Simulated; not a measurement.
A structure of BaTiO3 relaxed with PBEsol (plane waves to 420 eV, PAW, scalar-relativistic); single points at other levels follow on the same geometry (PAW; PBEsol+SOC at 420 eV on a 8×8×8 k-mesh; spin-orbit coupling only where +SOC is written). Space group R3m (No. 160).

```cif
data_BaO3Ti
_chemical_formula_sum 'Ba1 Ti1 O3'
_space_group_name_H-M_alt 'P 1'
_space_group_IT_number 1
_cell_length_a 3.98949
_cell_length_b 3.98949
_cell_length_c 3.98949
_cell_angle_alpha 89.864
_cell_angle_beta 89.864
_cell_angle_gamma 89.864
loop_
_space_group_symop_operation_xyz
  'x, y, z'
loop_
_atom_site_label
_atom_site_type_symbol
_atom_site_fract_x
_atom_site_fract_y
_atom_site_fract_z
_atom_site_occupancy
Ba1 Ba 0.50280 0.50280 0.50280 1
Ti1 Ti 0.01382 0.01382 0.01382 1
O1 O 0.99073 0.48445 0.99073 1
O2 O 0.48445 0.99073 0.99073 1
O3 O 0.99073 0.99073 0.48445 1
```

| level | gap (eV) | kind | conduction minimum |
|---|---|---|---|
| PBEsol | 2.32 | indirect | Γ |
| PBEsol+SOC | … | … | … |

Complete the blanks.


- PBEsol+SOC, gap (eV): 2.31
- PBEsol+SOC, kind: indirect
- PBEsol+SOC, conduction minimum: Γ

The shift from spin-orbit coupling is approximate. No spin polarisation in the result.

It was reached from a disturbed copy of a Pm-3m (No. 221) cell (cubic perovskite type), against which it lies -4 meV/atom.

The first start was generated by placing the elements on the sites of a structure type. A measured structure of BaTiO3 has the same space group, R3m (No. 160); the sites were not compared with it. Another known form has space group No. 99.
